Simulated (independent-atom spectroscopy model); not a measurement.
## Sr₂TlCuO₅: neutron scattering length density

Material: Sr₂TlCuO₅, density 6.807 g/cm³ (from a DFT-relaxed cell). Calculated from tabulated bound coherent scattering lengths (real part) and cross sections, with absorption scaled as 1/v; nuclear scattering only.

Wavelength 4 Å.

- Scattering length density: 4.67 × 10⁻⁶ Å⁻²
- Critical q: 0.0153 Å⁻¹
- Absorption coefficient: 0.170 cm⁻¹
- Incoherent coefficient: 0.00690 cm⁻¹
- N × coherent cross section (no crystal structure): 0.397 cm⁻¹
- 1/e length, absorption and incoherent: 56.4 mm
- X-ray scattering length density at Cu Kα (rₑNΣf₁, Henke): 48.5 × 10⁻⁶ Å⁻²
